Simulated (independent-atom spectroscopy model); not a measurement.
**X-ray reflectivity of Au / InP**

Model calculation of the specular X-ray reflectivity by Parratt recursion with Névot-Croce roughness and Henke factors; no beam divergence or background; θ is the grazing angle of incidence, not 2θ. Photon energy 6930.3 eV; layers from the top.

```csv
layer,density (g/cm³),thickness (nm),roughness of its top (nm)
Au,18.29,3.71,0.53
InP,4.81,substrate,0.43
```

(θ (°), log₁₀ R): (0.100, -0.02), (0.150, -0.03), (0.200, -0.05), (0.250, -0.06), (0.300, -0.08), (0.350, -0.14), (0.400, -0.23), (0.450, -0.31), (0.500, -0.39), (0.550, -0.48), (0.600, -0.57), (0.650, -0.66), (0.700, -0.76), (0.750, -0.87), (0.800, -0.98), (0.850, -1.10), (0.900, -1.23), (0.950, -1.36), (1.000, -1.50), (1.050, -1.66), (1.100, -1.82), (1.150, -2.00), (1.200, -2.20), (1.250, -2.41), (1.300, -2.66), (1.350, -2.94), (1.400, -3.29), (1.450, -3.72), (1.500, -4.20), (1.550, -4.27), (1.600, -3.96), (1.650, -3.71), (1.700, -3.55), (1.750, -3.45), (1.800, -3.38), (1.850, -3.35), (1.900, -3.34), (1.950, -3.35), (2.000, -3.38), (2.050, -3.41), (2.100, -3.47), (2.150, -3.53), (2.200, -3.61), (2.250, -3.70), (2.300, -3.80), (2.350, -3.91), (2.400, -4.04), (2.450, -4.18), (2.500, -4.35), (2.550, -4.53), (2.600, -4.75), (2.650, -5.01), (2.700, -5.33), (2.750, -5.76), (2.800, -6.34), (2.850, -6.59), (2.900, -6.13), (2.950, -5.81), (3.000, -5.60), (3.050, -5.48)

The reflectivity stays below one half from 0.45° on. Away from its ends the grid shows 2 minima deeper than 0.02 in log₁₀ R, and log₁₀ R is -5.5 at 3.05°.
